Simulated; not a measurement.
## In on a Rh site + Rh on an In site in YbIn2Rh

All numbers are calculated (PBEsol, no spin polarisation, no spin-orbit coupling; PAW set soft_2, 420 eV, k-mesh 3×3×2 shifted by half a step), not measured.

The relaxed host crystal (no gap at this level of theory):

```
CELL_PARAMETERS angstrom
2.09142 -5.05913 0.00000
2.09142 5.05913 0.00000
0.00000 0.00000 8.00057
ATOMIC_POSITIONS crystal
In 0.64434 0.35566 0.55050
In 0.35566 0.64434 0.44950
In 0.64434 0.35566 0.94950
In 0.35566 0.64434 0.05050
Rh 0.21978 0.78022 0.75000
Rh 0.78022 0.21978 0.25000
Yb 0.06651 0.93349 0.25000
Yb 0.93349 0.06651 0.75000
```

Supercell of 32 atoms, rows of the matrix [[-2,-2,0],[1,1,-1],[1,-1,0]] times the cell vectors; In on a Rh site at (0.220, 0.780, 0.750); Rh on an In site at (-0.356, -0.644, 0.550) in fractions of the cell above. Atoms are relaxed at the host's cell, from a start shaken by 0.03 Å near the defect.

Distances from the In atom (Å), by shell of the perfect crystal:

```csv
shell,perfect crystal,"relaxed, charge 0"
6 In,2.75 (2.74 to 2.77),2.93 (2.90 to 2.94)
1 Yb,2.90,3.04
2 Yb,3.01,3.23
```

| charge | gap of the cell on the mesh (eV) |
| --- | --- |
| 0 | 0.00 |

Formation energy of the neutral defect: 1.79 eV; no atoms are exchanged with the outside, so it hangs on no chemical potential.

Relaxed cell at charge 0:

```
YbIn2Rh In_Rh+Rh_In charge 0
1.0
    -8.3657    0.0000    0.0000
     4.1828    0.0000   -8.0006
     0.0000  -10.1183    0.0000
In Rh Yb
16 8 8
Direct
  0.2249 0.4492 0.6436
  0.9569 0.4603 0.1388
  0.5039 0.4603 0.1388
  0.2818 0.5631 0.3652
  0.0130 0.5482 0.8467
  0.7758 0.5510 0.3767
  0.5358 0.5482 0.8467
  0.0279 0.0553 0.6432
  0.7496 0.0411 0.1399
  0.5254 0.0503 0.6470
  0.2920 0.0412 0.1399
  0.4727 0.9448 0.3630
  0.2250 0.9503 0.8527
  0.9713 0.9420 0.3659
  0.7259 0.9503 0.8527
  0.1257 0.2511 0.2156
  0.7223 0.4440 0.6426
  0.8730 0.2509 0.7187
  0.6258 0.2511 0.2288
  0.3784 0.2509 0.7187
  0.3734 0.7461 0.7802
  0.1224 0.7492 0.2812
  0.8764 0.7521 0.7749
  0.6274 0.7493 0.2812
  0.3650 0.7296 0.0621
  0.1125 0.7398 0.5704
  0.8846 0.7687 0.0639
  0.6280 0.7399 0.5704
  0.1270 0.2533 0.9154
  0.8614 0.2584 0.4456
  0.6250 0.2493 0.9278
  0.3975 0.2583 0.4456
```

Caveats: 4f shell without a U, which puts 4f levels too near the Fermi level; small supercell, so energies and levels can be off by tenths of an eV; one random start near the defect, so other minima are possible.

Wall times, where recorded: PBEsol single point (32 atoms), 17 s; PBEsol cell relaxation (8 atoms), 69 s; PBEsol relaxation (32 atoms), 4.4 min. They ran on 8 threads of Intel Xeon Platinum 8488C (Sapphire Rapids). Launch command: `dft run input.yaml --threads 8 --pin off --max-ram 14336MiB --backend cpu --events-out ev --progress --plain --runs-dir out`. The times give a sense of scale, and aren't a controlled comparison. The machines were shared, so the times are rough. The program was a development build.
